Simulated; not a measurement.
The relaxed structure here is a generated cell of TaC: the first start was made by placing the elements on the sites of a structure type, and the end was not matched to a known phase here, so it may be hypothetical. Known forms of TaC include space group No. 225.

One stationary structure of TaC. Space group Cmcm (No. 63). Calculation: PBE (plane waves to 420 eV, PAW, scalar-relativistic).

```cif
data_C2Ta2
_chemical_formula_sum 'C2 Ta2'
_space_group_name_H-M_alt 'P 1'
_space_group_IT_number 1
_cell_length_a 4.30551
_cell_length_b 4.30551
_cell_length_c 3.76349
_cell_angle_alpha 90.000
_cell_angle_beta 90.000
_cell_angle_gamma 140.330
loop_
_space_group_symop_operation_xyz
  'x, y, z'
loop_
_atom_site_label
_atom_site_type_symbol
_atom_site_fract_x
_atom_site_fract_y
_atom_site_fract_z
_atom_site_occupancy
C1 C 0.59971 0.40029 0.75000 1
C2 C 0.40029 0.59971 0.25000 1
Ta1 Ta 0.87386 0.12614 0.75000 1
Ta2 Ta 0.12614 0.87386 0.25000 1
```

| Quantity | Value |
|---|---|
| Volume per atom | 11.13 Å³ |
| Band gap | no gap (metallic) |
| Density of states at the Fermi level | about 0.54 states/eV/atom (0.05 eV Fermi–Dirac broadening, 17×17×12 k-mesh) |
| Shortest distances | C–Ta 2.22 Å; C–C 2.48 Å; Ta–Ta 2.78 Å |
| k-mesh | 17×17×12 |

Band energies at high-symmetry points (eV from the Fermi level; labels of this space group; no spin-orbit coupling), from −5 eV up to 1.3 eV:

```csv
point,energies
Γ,-4.23 -3.90 -3.82 -2.48 -2.03 -1.38 -1.04 0.38
Y,-4.90 -4.85 -4.51 -3.30 -2.04 -1.01 -0.43 0.93 1.14
C0,-4.17 -3.76 -1.46 -0.31 0.97 1.14
Σ0,-4.17 -3.76 -1.46 -0.31 0.97 1.14
Z,-3.22 -3.22 -3.08 -3.08 -0.47 -0.47
A0,-3.98 -3.98 -2.39 -2.39 1.03 1.03
E0,-3.98 -3.98 -2.39 -2.39 1.03 1.03
T,-2.93 -2.93 -2.03 -2.03 -0.85 -0.85
```

No spin polarisation in the result.

The run could not lose the symmetry of its start: the end is stationary, and may be a saddle point rather than a minimum.
